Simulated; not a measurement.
Cr$_{2}$C:
```yaml
crystal:
  lattice:
    - [3.10137, 0.00000, 0.00000]
    - [-1.55069, 2.68587, 0.00000]
    - [0.00000, 0.00000, 31.00000]
  atoms:
    - { symbol: Cr, position: [0.66667, 0.33333, 0.46533] }
    - { symbol: C, position: [0.00000, 0.00000, 0.50000] }
    - { symbol: Cr, position: [0.33333, 0.66667, 0.53467] }
```
The run is spin-polarised; directions of the spins, atom by atom: ↑ ↓ ↑.
The layer is periodic in x and y and isolated along z.

Relaxed with r²SCAN+D4.

Task: All from r²SCAN+D4 in a plane-wave PAW code, unless another level is named. Give the electronic character.

Result: metallic.

Task: Predict the work function.

Result: 3.80 eV.

Space group P-3m1 (1T M2X-type). The layer was typed in or built on a layer type; whether it exists free-standing was not checked. The r²SCAN+D4 relaxation kept the symmetry of its start; its stability against distortions is not shown here. Spin order of the final state: ferromagnetic, chosen from 5 collinear starts compared on coarse meshes (ties went to the first, and starts can fall back to one state), not a proven ground state. The program gave a warning on the electronic state, which may not be the lowest.

Potentials: the later of the program's two PAW sets.
